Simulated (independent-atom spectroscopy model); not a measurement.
# X-ray reflectivity of W / Si

Calculated: specular X-ray reflectivity by Parratt recursion with Névot-Croce roughness and Henke factors; no beam divergence or background; θ is the grazing angle of incidence, not 2θ. Photon energy 8047.8 eV; layers from the top.

```tsv
layer	density (g/cm³)	thickness (nm)	roughness of its top (nm)
W	17.26	1.79	0.43
Si	2.33	substrate	0.6
```

(θ (°), log₁₀ R): (0.100, -0.02), (0.150, -0.03), (0.200, -0.06), (0.250, -0.33), (0.300, -0.53), (0.350, -0.68), (0.400, -0.81), (0.450, -0.93), (0.500, -1.04), (0.550, -1.14), (0.600, -1.24), (0.650, -1.34), (0.700, -1.43), (0.750, -1.53), (0.800, -1.62), (0.850, -1.71), (0.900, -1.80), (0.950, -1.89), (1.000, -1.98), (1.050, -2.07), (1.100, -2.16), (1.150, -2.26), (1.200, -2.35), (1.250, -2.45), (1.300, -2.55), (1.350, -2.64), (1.400, -2.75), (1.450, -2.85), (1.500, -2.95), (1.550, -3.06), (1.600, -3.17), (1.650, -3.28), (1.700, -3.40), (1.750, -3.51), (1.800, -3.63), (1.850, -3.75), (1.900, -3.88), (1.950, -4.00), (2.000, -4.13), (2.050, -4.25)

The reflectivity stays below one half from 0.25° on. Away from its ends the grid shows no minima deeper than 0.02 in log₁₀ R, and log₁₀ R is -4.3 at 2.05°.
